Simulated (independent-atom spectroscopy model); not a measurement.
## X-ray reflectivity of LiF / Si

Simulated: specular X-ray reflectivity by Parratt recursion with Névot-Croce roughness and Henke factors; no beam divergence or background; θ is the grazing angle of incidence, not 2θ. Photon energy 6930.3 eV; layers from the top.

```
layer  density (g/cm³)  thickness (nm)  roughness of its top (nm)
  LiF             2.54            27.3                       0.68
   Si             2.33       substrate                       0.48
```

```
θ (°)  log₁₀ R
 0.09     0.00
 0.13     0.00
 0.17     0.00
 0.21    -0.01
 0.25    -0.03
 0.29    -0.89
 0.33    -1.26
 0.37    -1.57
 0.41    -1.86
 0.45    -2.05
 0.49    -2.21
 0.53    -2.40
 0.57    -2.59
 0.61    -2.71
 0.65    -2.82
 0.69    -2.96
 0.73    -3.11
 0.77    -3.23
 0.81    -3.31
 0.85    -3.41
 0.89    -3.54
 0.93    -3.66
 0.97    -3.74
 1.01    -3.81
 1.05    -3.92
 1.09    -4.04
 1.13    -4.13
 1.17    -4.19
 1.21    -4.27
 1.25    -4.38
 1.29    -4.49
 1.33    -4.56
 1.37    -4.61
 1.41    -4.70
 1.45    -4.82
 1.49    -4.92
 1.53    -4.96
 1.57    -5.02
 1.61    -5.13
 1.65    -5.25
```

The reflectivity stays below one half from 0.29° on. Away from its ends the grid shows no minima deeper than 0.02 in log₁₀ R, and log₁₀ R is -5.3 at 1.65°.
